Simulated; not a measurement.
Formation energies at 0 K from plane-wave PAW PBEsol, against the elements in the same set-up, with no fitted corrections:

```
phase                                   ΔH_f (eV/atom)
--------------------------------------  --------------
MoN2, R3m (Mo on 3a, N on 3a, N on 3a)           0.353
Mo2N, anti-anatase                              -0.405
```

### Question
Is MoN, P6_3mc (Mo on 6c, Mo on 2a, N on 6c, N on 2b) stable against these phases and the elements? Estimate its formation energy too.

### Answer
Its ΔH_f is -0.596 eV/atom. The lowest competing mixture is 0.75 Mo2N + 0.25 N (fractions of atoms) at -0.303 eV/atom, so it lies 293 meV/atom below it and is stable within this set. The full set behind this holds at least three quarters of the ordered compounds of these elements in the selection from the Crystallography Open Database that was checked; others could change the result.

Spin orders computed, not proven ground states: MoN2, R3m (Mo on 3a, N on 3a, N on 3a) ferromagnetic. Typed or built starts, not in the databases checked: MoN2, R3m (Mo on 3a, N on 3a, N on 3a). Standing as an ambient phase not checked: MoN, P6_3mc (Mo on 6c, Mo on 2a, N on 6c, N on 2b); Mo2N, anti-anatase. Weakly bound layers, chains or molecules computed without a dispersion correction, so cells and soft constants are ill determined: MoN2, R3m (Mo on 3a, N on 3a, N on 3a). All cells were relaxed under the symmetry of their starts (and spin orders); stability against distortions was not tested throughout. Named crystals with no word on spin ran without spin polarisation. Spin–orbit coupling is left out wherever it is not named.

Potentials: the earlier of the program's two PAW sets. The files were generated under PBE; for other functionals the program regenerates the frozen cores, and for LDA and PBEsol the local potential too.

Formation energies count from the lowest solids of the elements computed at the same level, not from gases.
